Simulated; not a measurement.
In DFT-r²SCAN with PAW potentials, ZrIr₃ in the Cu3Au type structure (Pm-3m) relaxes to a = 3.955 Å. Ir has 12 nearest neighbours from 2.80 Å (cuboctahedral). Its formation energy from the elements is -78 kJ/mol-atom, with no fitted shifts.

Electronic character: metallic (no gap).

The first step of the workflow began from a Materials Project structure, measured or hypothetical; the Crystallography Open Database files this formula in space group No. 221, but the cells were not matched. Its standing as an ambient phase is unchecked. The r²SCAN relaxation kept the symmetry of its start; whether a distortion lowers the energy is not shown. The run is not spin-polarised. The references are the lowest solids computed at this level, not always the standard phases. Scalar-relativistic: spin–orbit coupling is off unless named, which matters more the heavier the elements.

Potentials: the later of the program's two PAW sets.
